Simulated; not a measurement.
An input:

Input:
```yaml
crystal:
  lattice:
    - [4.0116009415, 0.0, 0.0]
    - [0.0, 4.0116009415, 0.0]
    - [0.0, 0.0, 4.0116009415]
  atoms:
    - { symbol: Ag, position: [0.5, 0.0, 0.5] }
    - { symbol: Ag, position: [0.0, 0.5, 0.5] }
    - { symbol: Ag, position: [0.5, 0.5, 0.0] }
    - { symbol: Au, position: [0.0, 0.0, 0.0] }
kpoints:
  mp_grid: { grid: [10, 10, 10] }
basis: { xc_grid: 2 }
hamiltonian:
  xc: lda
  pseudopotentials: { kind: paw }
scf:
  occupations: { method: gaussian, width: 0.1 }
relax:
  f_tol: 0.002
  max_steps: 60
  cell: { stress_tol: 0.015 }
output: { eigenvalues: true }
```

### Question
How many symmetry operations and irreducible k-points will the run report?

### Answer
48 operations, 56 of 1000 k-points.

### Question
With a cutoff of 420 eV, how many plane waves at Γ?

### Answer
1237.

It took around 23 core-seconds (rough) on shared server cores.

Space group Pm-3m (Cu3Au type). The workflow started from a Materials Project entry (that database holds measured and hypothetical structures alike); the Crystallography Open Database copy checked does not list it. Whether it is the stable phase at ambient conditions was not checked. The LDA relaxation kept the symmetry of its start; its stability against distortions is not shown here. The run is not spin-polarised. Scalar-relativistic: spin–orbit coupling is off unless named, which matters more the heavier the elements.

Potentials: the later of the program's two PAW sets.

The program is a plane-wave DFT code.
